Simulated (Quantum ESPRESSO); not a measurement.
Field gradients of Zn₃CdSe₄ from PBE PAW (JTH datasets; density from pw.x of a modified build of Quantum ESPRESSO, gradients reconstructed from it by a script). The input of pw.x:

```
&CONTROL
  calculation = 'scf'
  prefix = 'x'
  pseudo_dir = './pseudo'
  outdir = './out'
  tprnfor = .true.
/
&SYSTEM
  ibrav = 0
  nat = 8
  ntyp = 3
  ecutwfc = 40
  ecutrho = 160
  occupations = 'fixed'
  nbnd = 40
/
&ELECTRONS
  conv_thr = 1e-11
/
ATOMIC_SPECIES
Zn 65.380 Zn.GGA_PBE-JTH.UPF
Cd 112.414 Cd.GGA_PBE-JTH.UPF
Se 78.971 Se.GGA_PBE-JTH.UPF
CELL_PARAMETERS angstrom
    5.781130000000     0.000000000000     0.000000000000
    0.000000000000     5.781130000000     0.000000000000
    0.000000000000     0.000000000000     5.781130000000
ATOMIC_POSITIONS crystal
Zn     0.000000000000     0.500000000000     0.500000000000
Zn     0.500000000000     0.000000000000     0.500000000000
Zn     0.500000000000     0.500000000000     0.000000000000
Cd     0.000000000000     0.000000000000     0.000000000000
Se     0.738500000000     0.738500000000     0.261500000000
Se     0.738500000000     0.261500000000     0.738500000000
Se     0.261500000000     0.261500000000     0.261500000000
Se     0.261500000000     0.738500000000     0.738500000000
K_POINTS automatic
4 4 4 0 0 0
```
The geometry is a computed Materials Project entry, not a measured one. It is Zn3CdSe4 in P-43m; whether this form has been observed was not checked. Stability against distortions was not tested.

Vzz is the sum of three terms, each taken along its main axis: the smooth valence density, the ions (nucleus and frozen core) with the augmentation charges of all other spheres, and the all-electron minus smooth density in the atom's own sphere. The split hangs on the datasets.  Cores are frozen. Against all-electron runs on small test molecules, this scheme's |Vzz| missed by +4 % on Zn. Se had no test against all-electron runs.

```json
[
 {"site": "Zn (atoms 1, 2, 3)", "smooth valence density": "-0.020", "ions and other spheres": "0.021", "own sphere": "(withheld)", "Vzz (a.u.)": "(withheld)"},
 {"site": "Se (atoms 5, 6, 7, 8)", "smooth valence density": "-0.023", "ions and other spheres": "0.016", "own sphere": "(withheld)", "Vzz (a.u.)": "(withheld)"}
]
```

Problem. Some entries are withheld; supply them.

Solution. 
- Zn (atoms 1, 2, 3), own sphere: -0.128
- Zn (atoms 1, 2, 3), Vzz (a.u.): -0.128
- Se (atoms 5, 6, 7, 8), own sphere: -0.338
- Se (atoms 5, 6, 7, 8), Vzz (a.u.): -0.344
